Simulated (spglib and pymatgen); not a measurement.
ErN structure problem

```cif
data_Er4N4
_chemical_formula_sum 'Er4 N4'
_space_group_name_H-M_alt 'Fm-3m'
_space_group_IT_number 225
_space_group_name_Hall '-F 4 2 3'
_cell_length_a 4.81760
_cell_length_b 4.81760
_cell_length_c 4.81760
_cell_angle_alpha 90.000
_cell_angle_beta 90.000
_cell_angle_gamma 90.000
loop_
_atom_site_label
_atom_site_type_symbol
_atom_site_symmetry_multiplicity
_atom_site_Wyckoff_symbol
_atom_site_fract_x
_atom_site_fract_y
_atom_site_fract_z
_atom_site_occupancy
Er1 Er 4 a 0.00000 0.00000 0.00000 1
N1 N 4 b 0.50000 0.50000 0.50000 1
```

Problem. With the formal charges Er +3, N -3, give the electrostatic site potentials and the Ewald energy per formula unit.

Solution. Ewald energy -94.02 eV per ErN (-9072 kJ/mol). Potentials: Er (4a) -31.34 V, N (4b) 31.34 V (zero of potential: the cell average). This is the point-charge term alone, without repulsion, polarisation or covalency.

Structure: Materials Project mp-19830, relaxed with DFT. Worked out with spglib and pymatgen to 0.01 Å.
